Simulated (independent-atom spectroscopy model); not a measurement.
Calculated thin-foil intensities (RBEB ionisation, xraylib yields and rates) for an ideal detector. Only a fixed set of main lines is modelled (Kα, Kβ; from Sc Lℓ, Lη, Lα, Lβ1-4,6,15, Lγ1-3; from Gd Mα and Mβ, which are rough), and Siegbahn partners within 80 eV are merged at their weighted mean. Lines under 0.5 % are left out. Conditions: 200 keV beam, spectrum up to 10 keV.

Question: Every element of the compound shows at least one peak. Which elements are present, and in what ratio?

| energy (keV) | relative intensity |
| --- | --- |
| 0.811 | 2.0 |
| 0.929 | 32.8 |
| 0.949 | 8.4 |
| 1.022 | 1.7 |
| 1.204 | 4.5 |
| 1.245 | 1.7 |
| 1.379 | 100.0 |
| 1.419 | 42.8 |
| 1.490 | 5.9 |
| 2.905 | 2.5 |
| 3.112 | 0.76 |
| 3.286 | 67.1 |
| 3.485 | 1.1 |
| 3.487 | 26.3 |
| 3.559 | 6.8 |
| 3.714 | 7.4 |
| 3.922 | 2.9 |
| 3.936 | 30.2 |
| 4.160 | 1.3 |
| 4.221 | 13.6 |
| 4.292 | 5.6 |
| 4.508 | 4.2 |
| 4.803 | 1.9 |
| 5.065 | 1.2 |
| 8.041 | 31.3 |
| 8.905 | 4.2 |

In this model the signal per atom, relative to the largest, is 0.978 for the peak at 0.929, 0.994 for the peak at 1.379, 1.00 for the peak at 3.286, 0.900 for the peak at 3.936.

Answer: In₂CuSe₃I. Assignments: 0.811 Cu Lℓ, 0.929 Cu Lα1,2, 0.949 Cu Lβ1, 1.022 Cu Lβ3,4, 1.204 Se Lℓ, 1.245 Se Lη, 1.379 Se Lα1,2, 1.419 Se Lβ1, 1.490 Se Lβ3,4, 2.905 In Lℓ, 3.112 In Lη, 3.286 In Lα1,2, 3.485 I Lℓ, 3.487 In Lβ1, 3.559 In Lβ3,4, 3.714 In Lβ2,15, 3.922 In Lγ1, 3.936 I Lα1,2, 4.160 In Lγ2,3, 4.221 I Lβ1, 4.292 I Lβ3,4, 4.508 I Lβ2,15, 4.803 I Lγ1, 5.065 I Lγ2,3, 8.041 Cu Kα1,2, 8.905 Cu Kβ1,3. Intensity over signal per atom gives Cu 32.8/0.978 ≈ 34, Se 100.0/0.994 ≈ 100, In 67.1/1.00 ≈ 67, I 30.2/0.900 ≈ 34, in the ratio 1 : 3 : 2 : 1.
